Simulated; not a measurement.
**Two-dimensional Ti3N2O2, first-principles data**

Ti₃N₂O₂:
```xyz
7
Lattice="3.0060 0.0000 0.0000 -1.5030 2.6033 0.0000 0.0000 0.0000 40.0000" Properties=species:S:1:pos:R:3 pbc="T T F"
O      0.0000     0.0000    16.5932
Ti     0.0000     1.7355    17.5255
N      1.5030     0.8678    18.7598
Ti     0.0000     0.0000    20.0000
N      0.0000     1.7355    21.2402
Ti     1.5030     0.8678    22.4745
O      0.0000     0.0000    23.4068
```
The layer is periodic in x and y and isolated along z.

Method: PBE (plane waves, PAW). Lattice and atoms are relaxed at this level; other levels are named.

### Structure

```yaml
In-plane lattice: a = 3.006 Å
distance_between_the_outermost_nuclei: 6.81 Å
```

### Electronic structure

```yaml
electronic_character: metallic
work_function: 5.50 eV
```

### Phonons

```yaml
highest_zone_centre_frequency: 603 cm^-1
Dynamical stability at Γ: no clearly imaginary mode
```

Space group P-3m1 (M3X2T2 MXene-type). The layer was typed in or built on a layer type; whether it exists free-standing was not checked. The cell was relaxed with PBE under the symmetry of its start. No spin polarisation was allowed. Without spin polarisation and U, an open-shell compound can come out a false metal. As this level gives no gap, phonon frequencies hold no LO–TO term and depend on the k-mesh and smearing (Fermi–Dirac, 0.1 eV here).

Potentials: the later of the program's two PAW sets.
